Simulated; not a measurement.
# Settings compared: NbInF$_{6}$

input.yaml:

```yaml
crystal:
  lattice:
    - [5.624681, 0.0, 0.0]
    - [-2.81234, 4.871122, 0.0]
    - [-2.81234, 1.623707, 4.867719]
  atoms:
    - { symbol: F, position: [0.3454, 0.2543, 0.2598] }
    - { symbol: F, position: [0.7457, 0.8313, 0.2598] }
    - { symbol: F, position: [0.1687, 0.6546, 0.2598] }
    - { symbol: F, position: [0.6546, 0.7457, 0.7402] }
    - { symbol: F, position: [0.2543, 0.1687, 0.7402] }
    - { symbol: F, position: [0.8313, 0.3454, 0.7402] }
    - { symbol: In, position: [0.0, 0.0, 0.0] }
    - { symbol: Nb, position: [0.5, 0.5, 0.5] }
  symmetry: { tolerance: 0.0003 }
kpoints:
  mp_grid: { grid: [4, 4, 4], shift: [0, 0, 0] }
magnetization:
  spin_polarized: false
scf:
  occupations: { method: gaussian, width: 0.0181 }
hamiltonian:
  pseudopotentials: { kind: paw }
  xc: pbe
basis:
  ecutwfc: 420
output:
  forces: true
  stress: true
  eigenvalues: true
  write_density: true
  write_potential: true
  elf: true
  volumetric_format: npy
```

Run with:

```bash
dft run input.yaml --threads 1 --pin off --max-ram 2560MiB --backend cpu --events-out ev --progress --plain --runs-dir out
```

Origin of the cell: a known structure type with other elements, at an estimated volume, so it need not be a known compound.

Output of this run (shortened):

```
Warning: crystal.lattice misses the space group found at crystal.symmetry.tolerance 3.0e-4 in a digit that the deck types, which is why this is a warning: making the lattice exact moves one o […]
Pseudopotentials: kind: paw
Pseudopotential: F, paw, valence charge 7, recommended cutoff 420 eV (normal), F.paw
Pseudopotential: In, paw, valence charge 13, recommended cutoff 420 eV (normal), In.paw
Pseudopotential: Nb, paw, valence charge 13, recommended cutoff 420 eV (normal), Nb.paw
Functional definition: PBE
  exchange = pbe_x(kappa = kappa, mu = beta*pi^2/3)
  correlation = pbe_c(beta = beta)
Crystal: 8 atoms, lattice volume = 133.368 Å³
Basis set: ecut = 420 eV, 2621 PW (Γ), exchange–correlation on 80×80×80 points (8 copies of the dense FFT grid, shifted against one another)
Bands: 42, of which v1, the nominal top of the filled ones, is band 34 counted from 1 (33 counted from 0)
Symmetry: 6 space group operations
[… 8 lines left out …]
Initial density: superposition of atomic densities (neutral atoms: chi_scale 0, normalization atom), corrected by the library's trained network
Functional: x = pbe(κ = 0.804, μ = 0.219515), c = pbe(β = 0.066725)
SCF iter   1: F=—  HF=-15003.742718 eV  Δρ=1.29e-2  dr2=2.95e-1
SCF iter   2: F=—  HF=-15003.802009 eV  Δρ=2.20e-2  dr2=6.58e-1  defer=22  recentre
SCF iter   3: F=—  HF=-15003.724735 eV  Δρ=7.31e-3  dr2=3.53e-2  defer=22
SCF iter   4: F=—  HF=-15003.720279 eV  Δρ=1.96e-3  dr2=2.58e-3  defer=22
SCF iter   5: F=—  HF=-15003.720576 eV  Δρ=6.13e-4  dr2=5.30e-4  defer=22
SCF iter   6: F=—  HF=-15003.720551 eV  Δρ=3.03e-4  dr2=2.07e-4  defer=22
SCF iter   7: F=—  HF=-15003.720538 eV  Δρ=1.02e-4  dr2=1.48e-5  defer=22
SCF iter   8: F=—  HF=-15003.720527 eV  Δρ=2.52e-5  dr2=1.26e-6  defer=22
SCF iter   9: F=-15003.720527 eV  HF=-15003.720527 eV  Δρ=7.05e-6  dr2=2.76e-8
SCF 1 converged in 9 iterations: F = -15003.720527 eV  dr2 = 2.76e-8
SCF converged after 9 iterations
Free energy (F): -15003.720527 eV
Harris-Foulkes:  -15003.720527 eV  (|F-HF|=3.22e-9)
Internal energy: -15003.718345 eV  (E = F + TS)
E sigma→0 (E₀):  -15003.719436 eV
Entropy (-TS):   -0.002183 eV (-0.273 meV/atom)
Fermi energy:    6.378460 eV
--- Per-component energies (eV) ---
  E_band       = -613.995851
  E_kinetic    = 1872.968832
  E_local      = -7001.879076  (includes V_loc(G=0)·N_el)
  E_nonlocal   = 929.811070
  E_hartree    = 2657.728500
  E_xc         = -865.215819
  E_vxc        = -919.940891  (∫ρ·V_xc dr)
  E_paw        = -8433.899499  (= ΣΔE_a)
  E_vpaw       = -810.423170  (= ΣTr[D̂ρ^β])
  E_aug_tail   = 0.012461  (compensation charges beyond the density's cutoff)
  E_ewald      = -4163.244813
  E_smearing   = -0.002183  (= −TS)
  Σ components = -15003.720527   (vs F -15003.720527, Δ=0.00e0)
--- Forces (eV/Å), atoms counted from 1 ---
  atom   1  F      0.256146     0.916049     0.588378
  atom   2  F     -0.921395    -0.236196     0.588378
  atom   3  F      0.665249    -0.679853     0.588378
  atom   4  F     -0.256146    -0.916049    -0.588378
  atom   5  F      0.921395     0.236196    -0.588378
  atom   6  F     -0.665249     0.679853    -0.588378
  atom   7  In    -0.000000    -0.000000     0.000000
  atom   8  Nb     0.000000     0.000000     0.000000
  max |Σ_I F_I| component: 2.22e-16 eV/Å
--- Stress (GPa, compression-positive) ---
        4.267033      -0.000000       0.000000
        0.000000       4.267033      -0.000000
        0.000000      -0.000000       4.983906
  P = ⅓ Tr σ = 4.5060 GPa (45.060 kbar)
```

The same input was run again with these changes:

1. `scf.occupations.method` gaussian → cold; `scf.occupations.width` 0.0181 → 0.01; `scf.n_extra_bands` default → 2; `kpoints.mp_grid.shift` [0, 0, 0] → [0.5, 0.5, 0.5]
2. `scf.mixing.algorithm` default → broyden; `scf.mixing.beta` default → 0.5
3. `basis.ecutwfc` 420 → "200 eV"; `kpoints.mp_grid.grid` [4, 4, 4] → [1, 1, 1]
4. `crystal.lattice` scaled; `scf.max_iter` default → 50

```
 run        end  SCF iterations  P (GPa)  max force component (eV/Å)  moment (μB)  ΔE(σ→0) (meV/atom)
base  converged               9     4.51                       0.921            –                   0
   1  converged              13     4.46                       0.912            –                0.08
   2  converged              10     4.51                       0.921            –                0.00
   3  converged              16     4.88                       1.507            –             8415.84
   4  converged              10   302.15                      10.248            –                   –
```

Energies are compared only where functional, datasets, charge and starting cell are the same.

Not properties of the system: run 3 (too coarse or loose: `basis.ecutwfc` = "200 eV", `kpoints.mp_grid.grid` = [1, 1, 1]), run 4 (a lattice far too small).

Caveats of the base run: no moments, though an odd count or open d shells may carry them; the k mesh is coarse if the cell is a metal.

Run 1: the k mesh keeps only part of the crystal's symmetry.
Run 3: the cutoff lies below the datasets' advice.

Time of the base run: 6.6 s on 1 thread of Arm Neoverse V1 (shared host), peak memory 0.41 GiB, from the program's own first density.
